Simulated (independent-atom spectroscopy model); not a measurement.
# InNi₃N: X-ray fluorescence

Material: InNi₃N, density 8.943 g/cm³ (from a DFT-relaxed cell). Calculated with the Sherman equation for a thick sample under monochromatic light: primary fluorescence only, ideal detector. Only a fixed set of main lines is modelled (Kα, Kβ; from Sc Lℓ, Lη, Lα, Lβ1-4,6,15, Lγ1-3; from Gd Mα and Mβ, which are rough), and Siegbahn partners within 80 eV are merged at their weighted mean. Lines under 1 keV or 0.3 % are left out.

Conditions: 8.048 keV photons, incidence 30°, take-off 60° from the surface.

| energy (keV) | assignment | relative intensity | depth (μm) |
| --- | --- | --- | --- |
| 2.905 | In Lℓ | 2.9 | 1.1 |
| 3.112 | In Lη | 1.2 | 1.2 |
| 3.286 | In Lα1,2 | 100.0 | 1.4 |
| 3.487 | In Lβ1 | 50.4 | 1.5 |
| 3.559 | In Lβ3,4 | 14.8 | 1.6 |
| 3.608 | In Lβ6 | 0.88 | 1.6 |
| 3.714 | In Lβ2,15 | 13.7 | 1.7 |
| 3.922 | In Lγ1 | 4.7 | 1.3 |
| 4.160 | In Lγ2,3 | 2.2 | 1.2 |

The depth is the 1/e sampling depth of each line in this geometry.

No peak is listed for Ni, N: its lines are not excited, lie outside the range or fall under the cut.
